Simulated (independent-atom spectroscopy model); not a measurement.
**Simulated characterisation of Y₃Rh**

Density 5.623 g/cm³ (from a DFT-relaxed cell); formula mass 370 g/mol; mass fractions Y 72.2 %, Rh 27.8 %.

**X-ray optical constants.** With n = 1 − δ + iβ, δ and β are computed by summing Henke factors over the formula unit; they are rough near edges. The attenuation length counts photoabsorption alone, and no critical angle is given where β exceeds 0.3 δ.

```
hν (eV)          δ          β  attenuation length (μm)  critical angle (°)
   54.6  9.779e-02  5.617e-02                   0.0322                   –
  91.84  3.765e-02  7.494e-03                    0.143                15.7
 1253.6  5.457e-04  1.266e-04                    0.622                1.89
 1486.7  3.836e-04  7.173e-05                    0.925                1.59
   1500  3.764e-04  6.962e-05                    0.945                1.57
   1740  2.715e-04  4.226e-05                     1.34                1.34
 4510.8  4.981e-05  8.021e-06                     2.73               0.572
 5414.7  3.489e-05  4.163e-06                     4.38               0.479
 8047.8  1.573e-05  9.718e-07                     12.6               0.321
  12600  6.296e-06  1.775e-07                     44.1               0.203
```

The total electron density is 1.48 per Å³.

**Electron-excited X-ray lines.** Line intensities are computed for a thin foil, without absorption or detector efficiency. Only a fixed set of main lines is modelled (Kα, Kβ; from Sc Lℓ, Lη, Lα, Lβ1-4,6,15, Lγ1-3; from Gd Mα and Mβ, which are rough), and Siegbahn partners within 80 eV are merged at their weighted mean. Lines under 0.5 % are left out.

Conditions: 300 keV beam, spectrum up to 40 keV.

| energy (keV) | assignment | relative intensity |
| --- | --- | --- |
| 1.686 | Y Lℓ | 3.9 |
| 1.762 | Y Lη | 1.5 |
| 1.922 | Y Lα1,2 | 100.0 |
| 1.996 | Y Lβ1 | 42.7 |
| 2.035 | Y Lβ6 | 0.61 |
| 2.068 | Y Lβ3,4 | 6.4 |
| 2.078 | Y Lβ2,15 | 0.51 |
| 2.347 | Y Lγ2,3 | 0.87 |
| 2.377 | Rh Lℓ | 1.3 |
| 2.696 | Rh Lα1,2 | 34.5 |
| 2.834 | Rh Lβ1 | 12.5 |
| 2.906 | Rh Lβ3,4 | 2.9 |
| 3.001 | Rh Lβ2,15 | 2.3 |
| 3.144 | Rh Lγ1 | 0.85 |
| 3.364 | Rh Lγ2,3 | 0.50 |
| 14.933 | Y Kα1,2 | 60.8 |
| 16.734 | Y Kβ1,3 | 9.8 |
| 17.013 | Y Kβ2 | 1.3 |
| 20.074 | Rh Kα2 | 5.0 |
| 20.216 | Rh Kα1 | 9.4 |
| 22.715 | Rh Kβ1,3 | 2.5 |

**Photoelectron survey.** Peak areas are calculated for a homogeneous solid (computed cross sections, dipole angular factors, TPP-2M paths, tabulated binding energies of the elements, no chemical shifts). The TPP-2M gap parameter is set to 0, which shortens the paths if the solid is an insulator. Listed are full shells bound by more than 14 eV, with kinetic energy above 150 eV and area above 1 % of the strongest (a doublet is listed only if both partners pass the cuts on binding and kinetic energy, and then whole if its stronger partner passes 1 %); Auger lines and the 2s levels of N, O and F are left out, and shallow levels are bands in real solids.

Conditions: photon energy 1486.7 eV, 90° between source and analyser.

```
binding energy (eV)  assignment  relative intensity
               23.1     Y 4p3/2                14.8
               24.4     Y 4p1/2                 7.7
               43.8        Y 4s                 8.6
               47.3    Rh 4p3/2                 9.5
               50.5    Rh 4p1/2                 4.9
               81.4       Rh 4s                 4.8
              155.8     Y 3d5/2                73.8
              157.7     Y 3d3/2                50.9
              298.8     Y 3p3/2               100.0
              307.2    Rh 3d5/2                53.1
              310.6     Y 3p1/2                50.8
              311.9    Rh 3d3/2                36.7
              392.0        Y 3s                42.2
              496.5    Rh 3p3/2                44.3
              521.3    Rh 3p1/2                21.8
              628.1       Rh 3s                16.1
```

**X-ray fluorescence.** Simulated primary fluorescence of a thick homogeneous sample (Sherman equation, xraylib cascade cross sections); no secondary enhancement or detector response. Only a fixed set of main lines is modelled (Kα, Kβ; from Sc Lℓ, Lη, Lα, Lβ1-4,6,15, Lγ1-3; from Gd Mα and Mβ, which are rough), and Siegbahn partners within 80 eV are merged at their weighted mean. Lines under 1 keV or 0.3 % are left out.

Conditions: 17.479 keV photons, incidence 45°, take-off 45° from the surface.

| energy (keV) | assignment | relative intensity | depth (μm) |
| --- | --- | --- | --- |
| 1.922 | Y Lα1,2 | 0.36 | 1.2 |
| 14.933 | Y Kα1,2 | 100.0 | 12 |
| 16.734 | Y Kβ1,3 | 17.3 | 13 |
| 17.013 | Y Kβ2 | 2.4 | 13 |

The depth is the 1/e sampling depth of each line in this geometry.
